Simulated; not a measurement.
A starting guess for Hf:

```yaml
crystal:
  lattice:
    - [3.20000, 0.00000, 0.00000]
    - [-1.60000, 2.77128, 0.00000]
    - [0.00000, 0.00000, 5.06240]
  atoms:
    - { symbol: Hf, position: [0.33333, 0.66667, 0.75000] }
    - { symbol: Hf, position: [0.66667, 0.33333, 0.25000] }
```

### Question
What pressure does PBE+D3(BJ) (plane waves, PAW) find here?

### Answer
-2.9 GPa.

### Question
Cell and atoms are relaxed under the start's symmetry. What changes?

### Answer
The volume shrinks by 2.6 % and the energy changes by -5 meV/atom; space group P6_3/mmc. Structure at the end of this first relaxation, on a 12×12×7 k-mesh:
```yaml
crystal:
  lattice:
    - [3.17104, 0.00000, 0.00000]
    - [-1.58552, 2.74620, 0.00000]
    - [0.00000, 0.00000, 5.01943]
  atoms:
    - { symbol: Hf, position: [0.33333, 0.66667, 0.75000] }
    - { symbol: Hf, position: [0.66667, 0.33333, 0.25000] }
```

The PBE+D3(BJ) relaxation kept the symmetry of its start. The run is not spin-polarised. The pairwise dispersion correction was not fitted to metals. Scalar-relativistic: spin–orbit coupling is off unless named, which matters more the heavier the elements.

Potentials: the later of the program's two PAW sets.
